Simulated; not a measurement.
NiTe₂:
```
CELL_PARAMETERS angstrom
      5.84337     0.00000     0.00000
      0.00000     6.19438     0.00000
      0.00000     0.00000    29.00000
ATOMIC_POSITIONS crystal
  Ni 0.00000 0.00000 0.50000
  Ni 0.50000 0.50000 0.50000
  Te 0.12684 0.35825 0.47246
  Te 0.87316 0.64175 0.52754
  Te 0.37316 0.85825 0.47246
  Te 0.62684 0.14175 0.52754
```
Free-standing layer in the xy plane with vacuum along z and no interaction between images.

Relaxed with r²SCAN+D4. Special points in fractions of this cell's reciprocal vectors: Γ (0.000, 0.000, 0.000); X (0.500, 0.000, 0.000); S (0.500, 0.500, 0.000); Y (0.000, 0.500, 0.000).

Task: List the band energies nearest the valence-band maximum at these points for r²SCAN+D4 in a plane-wave PAW code.

Result: In eV from the valence-band maximum; about four levels below and three above (degenerate sets whole), none deeper than 8.9 eV; points with the same levels are listed once.

```json
[
 {"k": "Γ", "below": "-0.46 -0.40 -0.30 -0.12", "above": "1.32 1.78 2.59"},
 {"k": "X", "below": "-0.47 -0.47 -0.16 -0.16", "above": "1.40 1.40 2.62 2.62"},
 {"k": "S", "below": "-0.66 -0.66 -0.47 -0.47", "above": "1.32 1.32 2.61 2.61"},
 {"k": "Y", "below": "-0.41 -0.41 -0.30 -0.30", "above": "1.38 1.38 2.06 2.06"}
]
```

Space group P2_1/c (puckered pentagonal (PdSe2)-type). The layer was typed in or built on a layer type; whether it exists free-standing was not checked. The cell was relaxed with r²SCAN+D4 under the symmetry of its start; its stability against distortions is not shown here. The run is not spin-polarised. Scalar-relativistic: spin–orbit coupling is off unless named, which matters more the heavier the elements.

Potentials: the later of the program's two PAW sets.
